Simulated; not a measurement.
## Is this MgNi5Se6 stable against decomposition?

These are results of an electronic-structure code, DFT PBE, scalar-relativistic, plane waves, PAW, not measurements. Settings: cutoff 420 eV, Γ-centred meshes spaced at most about 0.3 Å⁻¹, and about 0.25 Å⁻¹ or finer for metals (2π included), Gaussian smearing. Cells run with spin keep no moment; the others have no spin polarisation.

The zero of energy is the elements' standard structures at the same level; no fitted shifts are applied.

These are static total energies at zero pressure. No Hubbard U is applied to the 3d shell of Ni. The reference form of Se is held partly by dispersion forces, which this level lacks.

The competitors are the elements and 9 reference phases of this chemical system (from databases or known types, among them Mg5Se, MgSe, MgSe2, Ni3Se2, Ni3Se4, NiSe, NiSe2), relaxed at the same level; some compounds that the Crystallography Open Database lists aren't among them, so the margin is a lower bound.

The candidate was reached from: Mg and Ni ordered on rock salt sites.

```cif
data_structure
_symmetry_space_group_name_H-M 'P4/mmm'
_symmetry_Int_Tables_number 123
_cell_length_a 3.5912
_cell_length_b 3.5912
_cell_length_c 15.2167
_cell_angle_alpha 90.000
_cell_angle_beta 90.000
_cell_angle_gamma 90.000
_cell_volume 196.25
loop_
_atom_site_label
_atom_site_type_symbol
_atom_site_symmetry_multiplicity
_atom_site_Wyckoff_symbol
_atom_site_fract_x
_atom_site_fract_y
_atom_site_fract_z
_atom_site_occupancy
Mg1 Mg 1 a 0.00000 0.00000 0.00000 1
Ni1 Ni 2 g 0.00000 0.00000 0.66066 1
Ni2 Ni 2 h 0.50000 0.50000 0.82934 1
Ni3 Ni 1 d 0.50000 0.50000 0.50000 1
Se1 Se 2 g 0.00000 0.00000 0.81749 1
Se2 Se 1 c 0.50000 0.50000 0.00000 1
Se3 Se 2 h 0.50000 0.50000 0.33639 1
Se4 Se 1 b 0.00000 0.00000 0.50000 1
```

The lowest competing mixture at this composition:

| phase | space group | source | share of atoms | ΔE_f (eV/atom) |
| --- | --- | --- | --- | --- |
| MgSe | P6_3mc (No. 186) | Materials Project | 0.1667 | -1.261 |
| Ni3Se2 | R32 (No. 155) | COD | 0.3472 | -0.263 |
| Ni3Se4 | Fd-3m (No. 227) | Materials Project | 0.4861 | -0.307 |

Task: What are the hull's energy here, the candidate's formation energy and its margin?

Result: The hull lies at -0.451 eV/atom, the weighted sum of the last column. The candidate has -0.263 eV/atom, which is at least 188 meV/atom above it (187 meV/atom from unrounded values). The candidate matches no cell in the subsets of the Crystallography Open Database and the Materials Project at hand. Whether it is a true minimum wasn't tested by phonons.
